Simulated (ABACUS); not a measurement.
Band structure of TiSi₂ (Cmcm, 6 atoms in the cell; from Materials Project mp-1077503).

```
TiSi2
1.0
    1.76510    -6.75928     0.00000
    1.76510     6.75928     0.00000
    0.00000     0.00000     3.56517
Ti Si
2 4
Direct
  0.89688   0.10312   0.75000
  0.10312   0.89688   0.25000
  0.55825   0.44175   0.75000
  0.44175   0.55825   0.25000
  0.24969   0.75031   0.75000
  0.75031   0.24969   0.25000
```

All values come from this method and carry its errors: PBEsol, numerical atomic orbitals DZP (confined pseudo-atomic orbitals with Gaussian additions; energy shift 0.01 Ry), PseudoDojo 0.4 standard norm-conserving PBEsol (tails mended) pseudopotentials run with ABACUS.

Settings: basis = DZP numerical atomic orbitals, energy shift 0.01 Ry; KPT = Gamma 8 8 8 0 0 0; basis_type = lcao; dft_functional = PBESOL; ecutwfc = 100 Ry; smearing_method = gaussian; smearing_sigma = 0.00999582 Ry; potentials = PseudoDojo 0.4 standard norm-conserving PBEsol (tails mended); symmetry = 1; symmetry_prec = 1e-05; nbands = 26; ks_solver = scalapack_gvx; scf_nmax = 100; scf_thr = 1.0e-07.

The atom-centred basis is finite, which shifts total energies, pressures and forces against plane waves. The structure comes from a collection of computed structures, made at another level of theory; the collection holds predicted forms beside known ones.

Points are given in units of this cell's reciprocal vectors. Levels in eV from the Fermi level, bands 17 to 22:
| point | 17 | 18 | 19 | 20 | 21 | 22 |
|---|---|---|---|---|---|---|
| Γ (0 0 0) | -2.19 | -2.10 | -2.09 | 0.47 | 0.73 | 0.83 |
| X (0.267 0.267 0) | -1.75 | -1.14 | -0.81 | -0.75 | -0.23 | 1.16 |
| S (0 0.5 0) | -1.68 | -1.49 | -0.69 | -0.59 | -0.56 | 1.18 |
| R (0 0.5 0.5) | -3.24 | -3.24 | -2.46 | -2.46 | 1.75 | 1.75 |
| A (0.267 0.267 0.5) | -3.39 | -3.39 | -2.37 | -2.37 | 1.80 | 1.80 |
| Z (0 0 0.5) | -1.66 | -1.66 | -0.04 | -0.04 | 0.83 | 0.83 |
| Y (-0.5 0.5 0) | -2.58 | -1.96 | -1.20 | 0.39 | 0.64 | 0.73 |
| X1 (-0.267 0.733 0) | -1.75 | -1.14 | -0.81 | -0.75 | -0.23 | 1.16 |
| A1 (-0.267 0.733 0.5) | -3.39 | -3.39 | -2.37 | -2.37 | 1.80 | 1.80 |
| T (-0.5 0.5 0.5) | -2.03 | -2.03 | -0.89 | -0.89 | 0.47 | 0.47 |

2 bands cross the Fermi level along this path, so the cell has no gap at this level.

Higher empty bands are left out: an atom-centred basis made for the valence describes them poorly.

The atomic orbitals were generated for these runs; they are not ABACUS's published sets and were checked against plane waves on a few crystals only.

“Tails mended”: in these copies of the files the far tail of each local potential was reset to the Coulomb form.
